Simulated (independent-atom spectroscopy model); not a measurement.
# X-ray reflectivity of TiSi₂ / La / SrTiO₃

Calculated: specular X-ray reflectivity by Parratt recursion with Névot-Croce roughness and Henke factors; no beam divergence or background; θ is the grazing angle of incidence, not 2θ. Photon energy 8047.8 eV; layers from the top.

| layer | density (g/cm³) | thickness (nm) | roughness of its top (nm) |
| --- | --- | --- | --- |
| TiSi₂ | 3.65 | 6.58 | 0.18 |
| La | 5.69 | 9.38 | 0.98 |
| SrTiO₃ | 5.12 | substrate | 0.47 |

| θ (°) | log₁₀ R |
| --- | --- |
| 0.1 | -0.02 |
| 0.15 | -0.03 |
| 0.2 | -0.06 |
| 0.25 | -0.11 |
| 0.3 | -0.32 |
| 0.35 | -1.00 |
| 0.4 | -1.59 |
| 0.45 | -2.44 |
| 0.5 | -2.52 |
| 0.55 | -2.35 |
| 0.6 | -2.43 |
| 0.65 | -2.62 |
| 0.7 | -2.74 |
| 0.75 | -2.75 |
| 0.8 | -2.79 |
| 0.85 | -2.94 |
| 0.9 | -3.20 |
| 0.95 | -3.48 |
| 1 | -3.58 |
| 1.05 | -3.57 |
| 1.1 | -3.62 |
| 1.15 | -3.78 |
| 1.2 | -3.94 |
| 1.25 | -3.94 |
| 1.3 | -3.87 |
| 1.35 | -3.88 |
| 1.4 | -3.98 |
| 1.45 | -4.15 |
| 1.5 | -4.27 |
| 1.55 | -4.27 |
| 1.6 | -4.26 |
| 1.65 | -4.33 |
| 1.7 | -4.47 |
| 1.75 | -4.60 |
| 1.8 | -4.62 |
| 1.85 | -4.58 |
| 1.9 | -4.59 |
| 1.95 | -4.68 |
| 2 | -4.80 |
| 2.05 | -4.87 |

The reflectivity stays below one half from 0.3° on. Away from its ends the grid shows 3 minima deeper than 0.02 in log₁₀ R, and log₁₀ R is -4.9 at 2.05°.
